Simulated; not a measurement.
SiS2:
```
SiS2
1.0
   -2.87393     4.32516     2.75365
    2.87393    -4.32516     2.75365
    2.87393     4.32516    -2.75365
S Si
4 2
Direct
  0.87252   0.79265   0.66517
  0.37252   0.70735   0.07987
  0.62748   0.29265   0.92013
  0.12748   0.20735   0.33483
  0.75000   0.75000   0.00000
  0.25000   0.25000   0.00000
```

Cartesian axes are those of the cell as given.

Give the high-frequency dielectric tensor and the Born effective charge tensors of the independent atoms from DFPT, the unnamed program at the LDA level (PAW).


ε∞:
```
3.98  0.00  0.00
0.00  4.34  0.00
0.00  0.00  5.81
```
Z* of atom 1 (S), rows: field, columns: displacement, in e:
```
-0.77  -0.30   0.00
-0.41  -0.83   0.00
 0.00   0.00  -2.15
```
Z* of atom 5 (Si), rows: field, columns: displacement, in e:
```
1.55  0.00  0.00
0.00  1.65  0.00
0.00  0.00  4.29
```

Space group Ibam. The LDA relaxation kept the symmetry of its start. A crystal of weakly bound chains computed without a dispersion correction: the cell and the soft elastic constants depend strongly on that.

Potentials: the later of the program's two PAW sets.
